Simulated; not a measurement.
One stationary structure of WC. Level of theory: PBE (plane waves to 420 eV, PAW, scalar-relativistic).

```xyz
2
Lattice="2.9220 0.0000 0.0000 -1.4610 2.5305 0.0000 0.0000 0.0000 2.8473" Properties=species:S:1:pos:R:3 pbc="T T T"
W      1.4610     0.8435     0.0000
C      0.0000     1.6870     1.4236
```

Question: Determine the symmetry and give the standard cell with its independent sites.

Answer: Space group P-6m2 (No. 187); a = b = 2.922 Å, c = 2.847 Å, α = β = 90.00°, γ = 120.00°

| atom | site | symmetry | x | y | z |
|---|---|---|---|---|---|
| W | 1e | -6m2 | 0.6667 | 0.3333 | 0.0000 |
| C | 1d | -6m2 | 0.3333 | 0.6667 | 0.5000 |

This is the AFLOW prototype AB_hP2_187_d_a (B_h, as in WC).

Question: Give the shortest distances between elements (the closest pairs, up to four, under 3.6 Å).

Answer: C–W 2.21 Å; C–C 2.85 Å; W–W 2.85 Å.

```json
{
  "volume_per_atom": "10.53 Å³",
  "band_gap": "no gap (metallic)",
  "Density of states at the Fermi level": "about 0.15 states/eV/atom (0.05 eV Fermi–Dirac broadening, 18×18×16 k-mesh)"
}
```

No spin polarisation in the result.

It was reached from a disturbed copy of a P6/mmm (No. 191) cell, against which it lies -1.29 eV/atom.
